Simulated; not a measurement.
Here is the system:

LaN:
```
CELL_PARAMETERS angstrom
      0.00000     2.65254     2.65254
      2.65254     0.00000     2.65254
      2.65254     2.65254     0.00000
ATOMIC_POSITIONS crystal
  La 0.00000 0.00000 0.00000
  N  0.50000 0.50000 0.50000
```

This is the r²SCAN-relaxed structure.

### Question
All from plane-wave PAW r²SCAN, unless another level is named. Predict the gap with spin–orbit coupling.

### Answer
0.11 eV.

### Question
What about the hole effective mass with spin–orbit coupling?

### Answer
0.34, 0.51, 0.51 mₑ (principal values).

### Question
Give the hole effective mass.

### Answer
0.29, 1.9, 1.9 mₑ (principal values).

### Question
Next, the weight of the conduction-edge state by species (Voronoi cells)?

### Answer
La 65 %, N 35 %.

Space group Fm-3m (rock salt). The start of the workflow was typed in or built on a structure type; the Crystallography Open Database files this formula in space group No. 225, but the cells were not matched. Whether it is the stable phase at ambient conditions was not checked. The cell was relaxed with r²SCAN under the symmetry of its start; whether a distortion lowers the energy is not shown. Scalar-relativistic: spin–orbit coupling is off unless named, which matters more the heavier the elements.

Potentials: the earlier of the program's two PAW sets.
